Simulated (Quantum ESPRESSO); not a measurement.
## Band energies of NiP₂

```xyz
6
Lattice="3.2248 -2.7830 0.0000 3.2248 2.7830 0.0000 -2.7230 0.0000 4.8852" Properties=species:S:1:pos:R:3 pbc="T T T"
P      2.2151     0.6420     4.0721
P      1.5115    -0.6420     0.8131
P      0.1500     0.6420     3.2557
P      3.5767    -0.6420     1.6295
Ni     1.6124     1.3915     0.0000
Ni     0.2509    -1.3915     2.4426
```

PBEsol (pw.x of Quantum ESPRESSO, ONCV potentials, no spin-orbit coupling); path ΓYFHZIF1,H1Y1XΓN,MΓ; energies in eV from the valence-band maximum.

```csv
k (1/Å),point,band 24,band 25,band 26,band 27,band 28,band 29,band 30,band 31
0.00,Γ,-1.90,-1.39,-1.32,-0.57,-0.12,0.73,2.23,2.87
0.55,,-1.77,-1.64,-1.50,-0.80,-0.47,0.82,1.82,3.08
1.28,,-1.59,-1.38,-1.29,-0.79,-0.27,1.31,3.17,3.64
1.46,Y,-1.53,-1.46,-1.30,-0.87,-0.19,1.59,3.10,3.93
2.04,F,-1.41,-1.14,-1.01,-0.85,-0.39,2.05,2.25,2.48
2.21,,-1.39,-1.23,-1.22,-0.94,-0.71,1.81,2.32,2.96
2.74,,-1.69,-1.36,-1.27,-0.73,-0.19,1.56,2.80,3.63
3.44,,-1.39,-1.09,-1.07,-0.74,-0.60,1.94,2.08,2.70
4.13,H,-1.79,-1.55,-1.53,-0.81,-0.80,0.73,1.64,2.66
4.68,,-1.68,-1.38,-1.33,-0.76,-0.16,1.32,3.31,3.43
5.42,,-1.55,-1.30,-1.28,-0.87,-0.70,0.79,1.11,2.97
5.79,Z,-1.56,-1.50,-1.50,-0.72,-0.72,1.71,1.71,2.76
6.16,,-1.59,-1.39,-1.39,-0.82,-0.82,1.26,1.26,2.81
6.73,,-1.45,-1.30,-1.30,-0.98,-0.98,2.24,2.24,4.31
6.91,I,-1.49,-1.30,-1.30,-0.98,-0.98,2.64,2.64,4.35
6.91,F1,-1.41,-1.14,-1.01,-0.85,-0.39,2.05,2.25,2.48
9.01,H1,-1.79,-1.55,-1.53,-0.81,-0.80,0.73,1.64,2.66
9.20,,-1.72,-1.62,-1.50,-0.81,-0.38,0.88,1.79,3.23
9.59,Y1,-1.53,-1.46,-1.30,-0.87,-0.19,1.59,3.10,3.93
9.90,,-1.45,-1.30,-1.25,-0.95,-0.95,2.39,2.78,3.86
10.36,,-1.64,-1.36,-1.27,-0.74,-0.24,1.40,3.04,3.29
10.52,X,-1.69,-1.35,-1.27,-0.73,-0.19,1.58,2.78,3.64
11.00,,-1.45,-1.32,-0.89,-0.63,-0.30,2.07,2.41,2.82
11.64,Γ,-1.90,-1.39,-1.32,-0.57,-0.12,0.73,2.23,2.87
12.04,,-1.72,-1.51,-1.41,-0.86,-0.50,0.82,2.09,2.57
12.56,,-1.51,-1.30,-1.05,-0.87,-0.40,0.66,1.41,1.69
12.82,N,-1.32,-1.26,-0.83,-0.25,-0.21,0.67,1.14,1.16
12.82,M,-1.36,-1.17,-1.08,-0.93,-0.55,1.63,1.65,2.29
12.98,,-1.36,-1.34,-1.13,-0.77,-0.49,1.51,1.96,2.11
13.62,Γ,-1.90,-1.39,-1.32,-0.57,-0.12,0.73,2.23,2.87
```

The PBEsol gap is 0.34 eV; at least one edge lies off the plotted path, at a point of the SCF mesh. The smallest direct gap is 0.45 eV. Another valence extremum on the path lies within 0.02 eV, too close to call.

Geometry of the Materials Project entry, not relaxed at this level.

The runs are not spin-polarised; magnetic order was not tried.
